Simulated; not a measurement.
BP (zinc blende), relaxed and computed with several functionals (plane waves, PAW). Much of their spread follows the volume that each gives.

| functional | V (Å³/atom) | B₀ by P(V) fit (GPa) |
|---|---|---|
| PBE | 11.76 | 162 |
| HSE06 | 11.57 | ? |
| r²SCAN | 11.67 | 169 |
| LDA | 11.32 | 176 |

**Question.** Fit a straight line to ln B₀ against ln V and predict the withheld value.

**Answer.** Least squares on the 3 shown rows: ln B₀ = -1.93 × ln V + (9.857), with a scatter of 1.1 %. For HSE06 this gives 169. The run itself gave 174, a miss of 2.9 % of that. That is more than the scatter, but a line with two parameters through three points leaves only one degree of freedom, so the scatter understates the uncertainty. The miss alone doesn't show that HSE06 departs from the trend.

All cells were relaxed under the symmetry of their starts (and spin orders); stability against distortions was not tested throughout.

Potentials: the earlier of the program's two PAW sets. The files were generated under PBE; for other functionals the program regenerates the frozen cores, and for LDA and PBEsol the local potential too.

The program is a plane-wave DFT code.
